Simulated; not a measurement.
**AgAt (space group F-43m, from a cell of AgI)**

Method: PBEsol, scalar-relativistic; no spin polarisation; PAW, 600 eV, Γ-centred 8×8×8 mesh, 0.05 eV Gaussian smearing; PAW files: the program's generated set soft_2.

```cif
data_structure
_symmetry_space_group_name_H-M 'P 1'
_symmetry_Int_Tables_number 1
_cell_length_a 4.6935
_cell_length_b 4.6935
_cell_length_c 4.6935
_cell_angle_alpha 60.000
_cell_angle_beta 60.000
_cell_angle_gamma 60.000
_cell_volume 73.11
loop_
_atom_site_label
_atom_site_type_symbol
_atom_site_fract_x
_atom_site_fract_y
_atom_site_fract_z
_atom_site_occupancy
Ag1 Ag 0.00000 0.00000 0.00000 1
At1 At 0.75000 0.75000 0.75000 1
```

This is a trial structure made by placing the elements on a prototype's sites, so it needn't be the stable form.

```
Space group                    : F-43m (No. 216)
Volume                         : 36.55 Å³/atom
Band gap                       : 0.29 eV
Smallest direct gap            : 0.29 eV
Bulk modulus (Birch–Murnaghan) : 32 GPa
Pressure derivative B0′        : 5.4
Elastically stable             : yes
```

Task: What does PBEsol give for the formation energy from the elements (0 K, uncorrected)?

Result: -0.05 eV/atom.

Task: Fill in the Poisson's ratio (PBEsol).

Result: 0.42.

Formal charges Ag⁺, At⁻ balance and leave closed shells on every ion, so a band insulator is expected, and the gap is 0.29 eV.

No spin–orbit coupling, a notable omission for heavy elements. The cutoff lies a little under the one recommended for one of the datasets. Spin–orbit coupling shifts the heavy anion's p levels by more than this gap and may close it.

Wall time of the runs with 2 atoms in the input, where recorded: PBEsol single point (5 runs), 2.7 to 12 s each; PBEsol elastic-constant run, 57 s. They ran on 4 threads (processor not recorded). The times give a sense of scale, and aren't a controlled comparison. The program was a development build.
